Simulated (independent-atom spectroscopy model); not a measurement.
Calculated for a thin film: kinematic factor at the mean atomic weight, Rutherford cross section in the laboratory frame with L'Ecuyer screening, area = atoms × cross section. Energy loss, isotope splitting and nuclear resonances are left out, resolution is ideal, and atoms about as light as the ion give no peak. Conditions: 2.3 MeV ⁴He ions, scattering angle 120°.

**Question.** Which composition gives this spectrum?

| energy (keV) | relative intensity |
| --- | --- |
| 809 | 19.1 |
| 1468 | 100.0 |
| 1759 | 88.3 |

In this model the signal per atom, relative to the largest, is 0.0722 for the peak at 809, 0.378 for the peak at 1468, 1.00 for the peak at 1759.

A. ScAl₃C₃
B. Sc₂Al₃C₆
C. Sc₂AlC₆
D. Sc₂Al₃C₃

**Answer.** A. Assignments: 809 C, 1468 Al, 1759 Sc. Intensity over signal per atom gives C 19.1/0.0722 ≈ 260, Al 100.0/0.378 ≈ 260, Sc 88.3/1.00 ≈ 88, in the ratio 3 : 3 : 1.
